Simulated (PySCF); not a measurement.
# Data sheet of H4AlAsF2 (SMILES [AsH3].[F][AlH][F])

```
quantity                         value                 level  conditions
--------------------------  ----------  --------------------  ----------
dipole moment                   4.80 D   HF/def2-TZVP, PySCF         [1]
dipole moment                   4.48 D  PBE/def2-TZVP, PySCF         [1]
highest occupied level       -11.67 eV   HF/def2-TZVP, PySCF         [1]
highest occupied level        -7.33 eV  PBE/def2-TZVP, PySCF         [1]
mean static polarisability  49.8 bohr³   HF/def2-TZVP, PySCF         [1]
mean static polarisability  57.8 bohr³  PBE/def2-TZVP, PySCF         [1]
orbital gap                   14.13 eV   HF/def2-TZVP, PySCF         [1]
orbital gap                    5.89 eV  PBE/def2-TZVP, PySCF         [1]
```

[1] gas phase, geometry B3LYP-D3(BJ)/def2-SVP.

Each value carries the errors of the level beside it; levels differ from row to row.
